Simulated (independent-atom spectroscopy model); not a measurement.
Model calculation of the refractive index n = 1 − δ + i β from Henke atomic scattering factors, independent atoms; the tables cover 30 eV to 30 keV.

The intended calculation: Ca₂AlP₃Pt₇, density 11.976 g/cm³, photon energy 8047.8 eV.

Q: This was typed. What does the program do?

```yaml
formula: Ca2AlP3Pt7
density: 11.976   # g/cm3
photon_energy: 60000   # eV
```

A: It refuses the input: photon energy outside the tables. The typed 60000 eV is above 30 keV. The sound input gives δ = 3.023e-05 and β = 2.690e-06.
